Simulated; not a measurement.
Relaxed bulk AcSe, space group F-43m (No. 216):

```
CELL_PARAMETERS angstrom
0.00000 3.51370 3.51370
3.51370 0.00000 3.51370
3.51370 3.51370 0.00000
ATOMIC_POSITIONS crystal
Ac 0.00000 0.00000 0.00000
Se 0.25000 0.25000 0.25000
```

Miller indices refer to the conventional cell of F-43m (No. 216), a = 7.027 Å, b = 7.027 Å, c = 7.027 Å, α = 90.00°, β = 90.00°, γ = 90.00°.

The (111) slab of 6 planes, 9.1 Å thick with 15 Å of vacuum as cut; outer planes Se (top) and Ac (bottom).

Method: DFT PBE, scalar-relativistic, plane waves, PAW. Plane waves to 600 eV, a k mesh through Γ of 9×9×1 on the computed 6-atom cell and Gaussian smearing (0.10 eV); no spin polarisation. A dipole correction removes the field between periodic images along c.

The slab's inner planes relax by over 3 % too, so it holds no bulk-like region.

Results for the relaxed slab:

```
Surface energy (mean of both faces)   : 0.31 J/m²
Work function                         : 3.24 eV (top), 2.73 eV (bottom)
Dipole of the slab along +c, per cell : -0.0601 e·Å
```

Relaxation lowers the energy by 0.055 J/m² a face; the largest move is 0.346 Å.

```json
{"plane (bottom to top)": "1", "atoms": "Ac", "spacing to next, bulk (Å)": "1.014", "relaxed (Å)": "0.468", "change (%)": "-53.8"}
{"plane (bottom to top)": "2", "atoms": "Se", "spacing to next, bulk (Å)": "3.043", "relaxed (Å)": "3.120", "change (%)": "+2.5"}
{"plane (bottom to top)": "3", "atoms": "Ac", "spacing to next, bulk (Å)": "1.014", "relaxed (Å)": "1.180", "change (%)": "+16.4"}
{"plane (bottom to top)": "4", "atoms": "Se", "spacing to next, bulk (Å)": "3.043", "relaxed (Å)": "3.025", "change (%)": "-0.6"}
{"plane (bottom to top)": "5", "atoms": "Ac", "spacing to next, bulk (Å)": "1.014", "relaxed (Å)": "0.895", "change (%)": "-11.8"}
{"plane (bottom to top)": "6", "atoms": "Se", "spacing to next, bulk (Å)": "", "relaxed (Å)": "", "change (%)": ""}
```

With no bulk-like middle, the error of these values can't be bounded.

Spin-orbit coupling is left out, which matters for the bands of heavy elements. Spin polarisation was left out, and a magnetic state may lie lower. The zincblende structure is a prototype's; whether AcSe takes it wasn't checked. The electron density reaches far into the vacuum, where a semilocal potential decays too fast, so work functions are less certain.

Worked out: the slab's 6 atoms lie 0.819 eV above the same atoms in the bulk. Shared over two faces of 21.38 Å² this is 19.2 meV/Å², and 1 eV/Å² is 16.02 J/m², which gives 0.31 J/m². The cut crosses 1 bond a cell (neighbours within 10 % of the shortest distances), so each costs 0.82 eV on this count. The faces differ by 0.51 eV because the slab carries a dipole: a dipole layer of p per area A shifts the vacuum level by e·p/(ε0·A) = 180.95 V·Å × 0.0601 e·Å / 21.38 Å² = 0.51 eV.

Wall-clock times, where recorded: PBE single point (4 runs, 2 to 6 atoms), 2.8 to 78 s each; PBE relaxation (6 atoms), 6.3 min. They ran on 2 threads of Arm Neoverse V1. Launch command: `dft run input.yaml --threads 2 --pin off --max-ram 4096MiB --backend cpu --events-out ev --progress --plain --runs-dir out`. The times give a sense of scale, and aren't a controlled comparison. The hosts were shared, and the program was a development build.
